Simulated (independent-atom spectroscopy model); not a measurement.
**Neutron scattering length density of MnAlW₂O₈**

Material: MnAlW₂O₈, density 7.122 g/cm³ (from a DFT-relaxed cell). Calculated from tabulated bound coherent scattering lengths (real part) and cross sections, with absorption scaled as 1/v; nuclear scattering only.

Wavelength 1.798 Å.

| Property | Result |
| --- | --- |
| Scattering length density | 4.13 × 10⁻⁶ Å⁻² |
| Critical q | 0.0144 Å⁻¹ |
| Absorption coefficient | 0.372 cm⁻¹ |
| Incoherent coefficient | 0.0272 cm⁻¹ |
| N × coherent cross section (no crystal structure) | 0.320 cm⁻¹ |
| 1/e length, absorption and incoherent | 25.0 mm |
| X-ray scattering length density at Cu Kα (rₑNΣf₁, Henke) | 50.2 × 10⁻⁶ Å⁻² |
